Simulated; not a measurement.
# Quadrupolar parameters in KLi2H3O3

The cell is a computed structure from the Materials Project (it need not be an observed phase), taken as it stands.

```
CELL_PARAMETERS angstrom
5.78186 0.00000 0.00000
0.00000 5.16459 0.00000
-1.43744 0.00000 6.15680
ATOMIC_POSITIONS crystal
K 0.15632 0.75000 0.25558
K 0.84368 0.25000 0.74442
Li 0.65349 0.00478 0.17733
Li 0.34651 0.50478 0.82267
Li 0.34651 0.99522 0.82267
Li 0.65349 0.49522 0.17733
H 0.77013 0.75000 0.88644
H 0.22987 0.25000 0.11356
H 0.98102 0.75000 0.66238
H 0.01898 0.25000 0.33762
H 0.62072 0.75000 0.53438
H 0.37927 0.25000 0.46562
O 0.61519 0.75000 0.92612
O 0.38481 0.25000 0.07388
O 0.08329 0.75000 0.80876
O 0.91671 0.25000 0.19124
O 0.68110 0.75000 0.40356
O 0.31890 0.25000 0.59644
```

Atom numbers follow the list; atoms alike are taken as one site, whose name carries the number of the first.

Level of theory: DFT, r2SCAN, plane waves and PAW, scalar-relativistic, 500 eV cutoff, Γ-centred 4×5×4 k-points, Fermi–Dirac smearing 0.02 eV.

Conventions: |V_zz| ≥ |V_yy| ≥ |V_xx|, η = (V_xx − V_yy)/V_zz, C_Q = eQV_zz/h. Directions are in the Cartesian axes of the cell vectors above, for the atom listed; none is given where the gradient is under 0.02 or η is above 0.95.

(1) Give the quadrupolar parameters of the distinct sites.

## Answers

(1) 

```json
{"site": "K", "first atom": "1", "first shell": "10 O at 2.76–3.36 Å; also 8 Li at 3.13–3.72 Å, 2 O at 3.62–3.73 Å", "V_zz (10²¹ V/m²)": "0.53", "η": "0.49", "direction of V_zz (x, y, z)": "0.77 0.00 -0.63"}
{"site": "Li", "first atom": "3", "first shell": "4 O at 1.92–2.04 Å", "V_zz (10²¹ V/m²)": "-0.097", "η": "0.81", "direction of V_zz (x, y, z)": "0.41 0.86 -0.31"}
{"site": "H7", "first atom": "7", "first shell": "1 O at 0.98 Å; also 1 O at 1.98 Å", "V_zz (10²¹ V/m²)": "3.53", "η": "0.00", "direction of V_zz (x, y, z)": "0.97 0.00 -0.26"}
{"site": "H9", "first atom": "9", "first shell": "1 O at 0.98 Å; also 1 O at 2.10 Å", "V_zz (10²¹ V/m²)": "3.83", "η": "0.01", "direction of V_zz (x, y, z)": "0.38 0.00 0.92"}
{"site": "H11", "first atom": "11", "first shell": "1 O at 0.97 Å", "V_zz (10²¹ V/m²)": "4.37", "η": "0.02", "direction of V_zz (x, y, z)": "-0.55 0.00 0.83"}
{"site": "O13", "first atom": "13", "first shell": "1 H at 0.98 Å, 4 Li at 2.00–2.04 Å; also 3 K at 3.23–3.34 Å", "V_zz (10²¹ V/m²)": "11.97", "η": "0.01", "direction of V_zz (x, y, z)": "0.97 0.00 -0.26"}
{"site": "O15", "first atom": "15", "first shell": "1 H at 0.98 Å, 2 Li at 1.97 Å; also 1 H at 1.98 Å, 3 K at 2.76–2.91 Å", "V_zz (10²¹ V/m²)": "12.77", "η": "0.09", "direction of V_zz (x, y, z)": "0.38 0.00 0.93"}
{"site": "O17", "first atom": "17", "first shell": "1 H at 0.97 Å, 2 Li at 1.92 Å; also 1 H at 2.10 Å, 2 K at 2.96–3.10 Å", "V_zz (10²¹ V/m²)": "13.74", "η": "0.04", "direction of V_zz (x, y, z)": "-0.56 0.00 0.83"}
```

At H7, H9 and H11 V_zz points along its bond to O (within 1°) in each case. At O13, O15 and O17 V_zz points along its shortest bond, to H (within 1°) in each case.

The largest force is 0.5 eV/Å, so the atoms aren't at the calculated equilibrium and relaxing them would move these values. With these PAW files V_zz is typically within 2 to 3 % of all-electron values, but misses above 10 % occur on Li.

The run took 59 s of wall time (60 s of CPU time) and 0.91 GiB at its peak, on 1 thread of Arm Neoverse V1 (aarch64; 8 cores open to the job, memory cap 2.5 GiB, no GPU), a shared host with a load of 0.8 a core.
